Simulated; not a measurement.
C, first-principles data

C:
```xyz
6
Lattice="1.2516 0.7226 6.2128 -1.2516 0.7226 6.2128 0.0000 -1.4452 6.2128" Properties=species:S:1:pos:R:3 pbc="T T T"
C      0.0000     0.0000    13.7117
C      0.0000     0.0000    15.2713
C      0.0000     0.0000     3.3671
C      0.0000     0.0000     4.9267
C      0.0000     0.0000    17.8704
C      0.0000     0.0000     0.7681
```

Space group R-3m (No. 166); conventional cell a = b = 2.5032 Å, c = 18.6384 Å, α = β = 90.00°, γ = 120.00°.

Method: plane-wave PAW PBEsol. The cell and atoms are relaxed at this level. Other levels are named where they apply.

Cell and energy:

- Volume per atom = 5.62 Å³
- Density = 3.55 g/cm³

Electronic structure:

* **Band gap**: 4.39 eV (indirect)
* **Valence-band maximum**: at Γ
* **Conduction-band minimum**: off the standard path, at k = (-0.188, 0.445, 0.445)
* **Smallest direct gap on the standard path**: 5.14 eV
* **Electron effective mass**: 0.21, 0.95, 2.7 mₑ (principal values)
* **Hole effective mass, band 1 of 2 at the edge**: 0.65 along x, 0.68 along z (mₑ)
* **Hole effective mass, band 2 of 2 at the edge**: 0.27 along x, 0.68 along z (mₑ)
* **HSE06 gap on the PBEsol cell**: 5.68 eV

Mechanics:

* **Bulk modulus (Birch–Murnaghan fit)**: 450 GPa
* **Pressure derivative B′**: 3.7
* **Elastic constants (relaxed ions, GPa)**: C11 = 1200, C12 = 107, C13 = 34.4, C14 = 17.5, C33 = 1290, C44 = 474
* **Mechanical stability**: stable (all eigenvalues of C positive)
* **Hill bulk and shear moduli**: 450 and 531 GPa
* **Young's modulus**: 1140 GPa
* **Poisson's ratio**: 0.08
* **Debye temperature from the elastic constants**: 2240 K

Dielectric response:

- Electronic dielectric constant ε∞ (DFPT): 5.74 (xx = yy), 6.00 (zz)

Phonons:

* **Highest zone-centre frequency**: 1309 cm⁻¹
* **Zone-centre stability**: no imaginary mode at Γ

The start of the workflow was typed in or built on a structure type; the Crystallography Open Database files this formula in space group No. 166, but the cells were not matched. It is not the phase usual at ambient conditions (space group No. 194, 227). The PBEsol relaxation kept the symmetry of its start.

Potentials: the later of the program's two PAW sets.
